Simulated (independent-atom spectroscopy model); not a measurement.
Model calculation of the specular X-ray reflectivity by Parratt recursion with Névot-Croce roughness and Henke factors; no beam divergence or background; θ is the grazing angle of incidence, not 2θ. Photon energy 8047.8 eV (λ = 1.5406 Å).

Q: A film of Ni lies on SiO₂ (density 2.2 g/cm³, roughness 0.65 nm). What thickness, density and surface roughness give this curve?

(θ (°), log₁₀ R): (0.100, -0.01), (0.150, -0.01), (0.200, -0.01), (0.250, -0.05), (0.300, -0.10), (0.350, -0.20), (0.400, -0.37), (0.450, -0.64), (0.500, -1.06), (0.550, -1.67), (0.600, -2.55), (0.650, -2.43), (0.700, -2.10), (0.750, -2.00), (0.800, -2.04), (0.850, -2.18), (0.900, -2.42), (0.950, -2.77), (1.000, -3.21), (1.050, -3.43), (1.100, -3.23), (1.150, -3.05), (1.200, -2.98), (1.250, -2.99), (1.300, -3.09), (1.350, -3.26), (1.400, -3.49), (1.450, -3.74), (1.500, -3.88), (1.550, -3.84), (1.600, -3.75), (1.650, -3.69), (1.700, -3.68), (1.750, -3.73), (1.800, -3.83), (1.850, -3.97), (1.900, -4.12), (1.950, -4.22), (2.000, -4.26), (2.050, -4.24)

A: The curve was made with thickness 9.12 nm, density 7.98 g/cm³ and roughness 0.13 nm. In a fit the fringe spacing fixes the thickness, the fringe contrast, and the critical angle where the film's is the higher one, the density, and the decay at high angle the roughness. Three successive clear minima on this grid, from 0.6° to 1.5°, give λ/(2Δsin θ) ≈ 9.8 nm without a refraction correction.
